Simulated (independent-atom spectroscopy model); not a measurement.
Simulated microprobe data: single-scattering Monte Carlo (8000 tracks, Dirac elastic cross sections, Joy-Luo stopping), k-ratios against notional pure-element standards, absorption on the way out, no fluorescence or Coster-Kronig feeding. H to Be give no line.

Q: At 15 keV and take-off angle 40° a compound of density 8.564 g/cm³ gives the k-ratios Ce Lα 0.348, Sn Lα 0.296, Pd Lα 0.283. It holds only these elements. What is its simplest formula?

A: The composition follows by iterating the matrix correction: CeSnPd, with mass fractions Ce 38.4 %, Sn 32.5 %, Pd 29.1 %. The matrix corrections, mass fraction over k-ratio, are Ce 1.10, Sn 1.10, Pd 1.03; the escaping fractions of the generated X-rays are Ce 0.87, Sn 0.82, Pd 0.82.

Run: 0.73 s of CPU time on 1 thread of Intel(R) Xeon(R) Processor @ 2.60GHz (shared host), peak memory 0.87 GiB. The time includes the standards where they had not yet been cached.
